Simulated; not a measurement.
A generated cell, not matched to a known phase here, of GePd: Fm-3m (No. 225), cF8, rock salt type; a = b = c = 5.1284 Å, α = β = γ = 90.00°; Ge 4a (0.000, 0.000, 0.000); Pd 4b (0.500, 0.500, 0.500). Method: PBEsol (plane waves to 420 eV, PAW, scalar-relativistic). Element references, the lowest calculated here: Pd (Fm-3m), Ge (Fd-3m).

**Question.** Predict the formation energy of this Fm-3m form of GePd from the elements from PBEsol.

**Answer.** -0.13 eV/atom.

A lower structure of this composition may exist.

Static energies, no anion corrections, no zero-point energy. Values are rounded to 0.01 eV/atom. Not shown to be the ambient phase of their composition (a lower form may be missing, and a cell relaxed within its start's symmetry can be a saddle point): GePd (Fm-3m). The compounds carry no spin polarisation.
